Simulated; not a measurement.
Data:

SiW:
```cif
data_SiW
_chemical_formula_sum 'W1 Si1'
_space_group_name_H-M_alt 'P 1'
_space_group_IT_number 1
_cell_length_a 3.03085
_cell_length_b 3.03085
_cell_length_c 3.03085
_cell_angle_alpha 90.000
_cell_angle_beta 90.000
_cell_angle_gamma 90.000
loop_
_space_group_symop_operation_xyz
  'x, y, z'
loop_
_atom_site_label
_atom_site_type_symbol
_atom_site_fract_x
_atom_site_fract_y
_atom_site_fract_z
_atom_site_occupancy
W1 W 0.00000 0.00000 0.00000 1
Si1 Si 0.50000 0.50000 0.50000 1
```

This is the PBEsol-relaxed structure.

Question: All from DFT-PBEsol with PAW potentials, unless another level is named. Give the electronic character.

Answer: metallic (no gap).

Question: Predict the formation energy from the elements (no fitted shifts).

Answer: 4.7 kJ/mol of atoms.

Question: Next, the gap with spin–orbit coupling?

Answer: none (metallic).

Space group Pm-3m (CsCl type). The cell is a constructed one: a structure type filled with these elements; neither database checked (COD, Materials Project) lists it. Its standing as an ambient phase is unchecked. Symmetry was held in the PBEsol relaxation; of distortions, only those at the zone centre were tested. The run is not spin-polarised. The references are the lowest solids computed at this level, not always the standard phases. Scalar-relativistic: spin–orbit coupling is off unless named, which matters more the heavier the elements.

Potentials: the earlier of the program's two PAW sets. The files were generated under PBE; for other functionals the program regenerates the frozen cores, and for LDA and PBEsol the local potential too.
